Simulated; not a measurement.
Mg₂TeS, ordered on the rocksalt lattice (P4/mmm) with 4 atoms a cell: a one-shot G0W0 calculation (G0W0@PBE with 144 empty bands, a screening cutoff of 80 eV and a 4×4×2 mesh). The cell was relaxed beforehand with r2SCAN.

input.yaml:
```yaml
crystal:
  lattice:
    - [3.9881277409, 0.0, 0.0]
    - [0.0, 3.9881277409, 0.0]
    - [0.0, 0.0, 5.5917658235]
  atoms:
    - { symbol: S, position: [0.0, 0.0, 0.0] }
    - { symbol: Mg, position: [0.0, 0.0, 0.5] }
    - { symbol: Te, position: [0.5, 0.5, 0.5] }
    - { symbol: Mg, position: [0.5, 0.5, 0.0] }
kpoints:
  mp_grid: { grid: [4, 4, 2] }
hamiltonian:
  xc: pbe
scf:
  occupations: { method: fixed }
gw:
  n_empty_bands: 144
  ecut_chi: 80
  qp_bands: [v2, c2]
  qp_kpoints: band_edges
  screening: { model: contour_deformation }
```

Run as `dft run input.yaml --threads 2 --pin off --max-ram 3686MiB --backend cpu --events-out ev --progress --plain --runs-dir out`.

Problem. What wall time did it need on 2 threads of Arm Neoverse V1, with other jobs on the host, load about 0.5 per core, and how much host memory at the peak?

Solution. About 25 s, with a peak of 0.43 GiB.

Main lines of the log:
```
Pseudopotential: S, paw, valence charge 6, recommended cutoff 420 eV (normal)
Pseudopotential: Mg, paw, valence charge 10, recommended cutoff 420 eV (normal)
Pseudopotential: Te, paw, valence charge 16, recommended cutoff 420 eV (normal)
Functional definition: PBE
Crystal: 4 atoms, lattice volume = 88.938 Å³
Basis set: ecut = 420 eV, 1739 PW (Γ)
Bands: 26, of which v1, the nominal top of the filled ones, is band 21 counted from 1 (20 counted from 0)
Symmetry: 16 space group operations
Space group: P4/mmm (ITA 123)
k-points: 12 of 32
SCF iter   1: HF=-11733.528719 eV  Δρ=7.52e-4  dr2=5.61e-4
preconditioner: auto → Resta (q_TF=auto, 2.408 Å⁻¹)  ε∞=3.8  [insulator: Δε(μ)=0.969 eV  ℏωp=15.7 eV]
SCF iter   2: HF=-11733.526420 eV  Δρ=4.64e-4  dr2=2.26e-4
SCF iter   3: HF=-11733.526442 eV  Δρ=2.40e-4  dr2=5.48e-5
SCF iter   4: HF=-11733.526481 eV  Δρ=6.49e-5  dr2=3.29e-6
SCF iter   5: HF=-11733.526482 eV  Δρ=1.92e-5  dr2=3.12e-7
SCF iter   6: HF=-11733.526481 eV  Δρ=2.29e-6  dr2=3.46e-9
SCF 1 converged in 6 iterations: F = -11733.526481 eV  dr2 = 3.46e-9
Free energy (F): -11733.526481 eV
Fermi energy:    7.037827 eV
--- Per-component energies (eV) ---
  E_band       = -941.266397
  E_kinetic    = 441.380951
  E_local      = -4622.000575
  E_nonlocal   = -90.796667
  E_hartree    = 2021.607006
  E_xc         = -281.072611
  E_vxc        = -268.736576
  E_paw        = -5849.167305
  E_vpaw       = -444.327121
  E_ewald      = -3353.477096
--- G₀W₀: contour deformation, 7 samples at zero and on the imaginary axis and 1 off it, 32 q-points, 144 empty bands' worth ---
    ik  band        ε_KS         Σx   Σc(E_QP)       V_xc       Z   E_QP_lin       E_QP  E_QP is
     0    20      7.0378   -16.9967     1.8311   -14.6329  0.7662     6.5005     6.5051  root
     0    21      7.0378   -16.9967     1.8311   -14.6329  0.7662     6.5005     6.5051  root
     0    22      8.2886    -6.8692    -3.4533   -10.6211  0.7902     8.5883     8.5872  root
     0    23      9.8456    -8.3988    -3.9483   -12.8565  0.7911    10.3590    10.3551  root
     1    20      6.1784   -15.8169     1.7699   -13.3754  0.7716     5.4983     5.5067  root
     1    21      6.1784   -15.8169     1.7699   -13.3754  0.7716     5.4983     5.5067  root
     1    22     10.4442    -7.4973    -3.9255   -11.8406  0.7811    10.8649    10.8619  root
     1    23     10.9135    -6.2127    -4.1173   -10.7215  0.7788    11.3080    11.3051  root
     2    20      6.2347   -16.5637     2.1118   -13.8548  0.7572     5.6309     5.6376  root
     2    21      7.0012   -16.8246     1.7934   -14.4857  0.7682     6.4508     6.4556  root
     2    22      9.5095    -6.7998    -3.6591   -10.7791  0.7860     9.8312     9.8297  root
     2    23     11.3418    -7.9825    -4.0763   -12.5338  0.7796    11.8209    11.8168  root
     4    20      6.1499   -17.3217     2.5122   -14.2624  0.7416     5.5966     5.6027  root
     4    21      6.7442   -15.9386     1.5806   -13.7385  0.7778     6.1185     6.1248  root
     4    22     11.0638    -6.6447    -4.0197   -11.0203  0.7784    11.4219    11.4196  root
     4    23     11.4960    -5.0778    -4.2258    -9.6184  0.7781    11.8127    11.8108  root
     5    20      6.5949   -16.6537     1.9162   -14.1669  0.7634     6.0188     6.0243  root
     5    21      6.8134   -16.0581     1.5817   -13.8582  0.7784     6.1890     6.1952  root
     5    22     10.1583    -5.9823    -3.7712    -9.9976  0.7916    10.4032    10.4024  root
     5    23     11.3065    -6.3719    -4.0166   -10.7541  0.7910    11.6742    11.6721  root
     7    20      6.3762   -16.7380     2.0858   -14.0851  0.7571     5.8032     5.8091  root
     7    21      6.4297   -16.7681     2.0713   -14.1323  0.7573     5.8594     5.8653  root
     7    22     11.2681    -5.5633    -4.0942    -9.9635  0.7830    11.5756    11.5741  root
     7    23     11.3409    -6.3299    -4.1160   -10.8014  0.7779    11.6986    11.6964  root
    10    20      5.3517   -16.3927     2.4334   -13.3028  0.7436     4.6849     4.6952  root
    10    21      5.3517   -16.3927     2.4334   -13.3028  0.7436     4.6849     4.6952  root
    10    22      8.0165    -7.1859    -3.3440   -10.8032  0.7898     8.2907     8.2899  root
    10    23      8.8359    -6.7113    -3.5903   -10.6471  0.7915     9.1830     9.1814  root
    11    20      4.4349   -14.8670     2.1299   -12.0238  0.7512     3.7095     3.7218  root
    11    21      4.5121   -15.7587     2.6915   -12.4599  0.7247     3.8941     3.9049  root
    11    22     10.2391    -8.9025    -3.6044   -12.9355  0.7708    10.6708    10.6677  root
    11    23     11.9755    -7.4921    -4.1746   -12.1539  0.7717    12.4672    12.4627  root
```

The points are ik 0 = (0, 0, 0) (Γ), ik 1 = (0, 0, -1/2), ik 2 = (0, 1/4, 0), ik 4 = (0, -1/2, 0), ik 5 = (0, -1/2, -1/2), ik 7 = (1/4, 1/4, -1/2), ik 10 = (-1/2, -1/2, 0), ik 11 = (-1/2, -1/2, -1/2); band 21 is the last filled one.

G0W0 moves the gap on the mesh from 0.98 eV (PBE) to 1.78 eV (Γ to k = (-1/2, -1/2, 0)). Renormalisation factors Z lie between 0.72 and 0.79. G0W0 here is at a finite number of bands, screening cutoff and k mesh, not at the basis limit.

These are computed values for a spin-unpolarised cell that may be hypothetical; none is a measurement.

Spin-orbit coupling is left out, which matters wherever the heavy atoms make up the band edges.

For so narrow a gap this mesh doesn't settle the screening, and the bands and cutoff are finite.
